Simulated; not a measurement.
NbIr (L1₀ or tetragonal B2, P4/mmm) is relaxed with the unnamed program at the PBE level (PAW). What lattice parameters of the conventional cell result?

a = 2.872 Å, c = 3.893 Å.

The workflow started from an entry of the Crystallography Open Database (COD). Its standing as an ambient phase is unchecked. Symmetry was held in the PBE relaxation; whether a distortion lowers the energy is not shown. The run is not spin-polarised. Axis ratios of metals converge slowly with the k-mesh, so a and c are less sure than the volume. Spin–orbit coupling is left out wherever it is not named.

Potentials: the later of the program's two PAW sets.
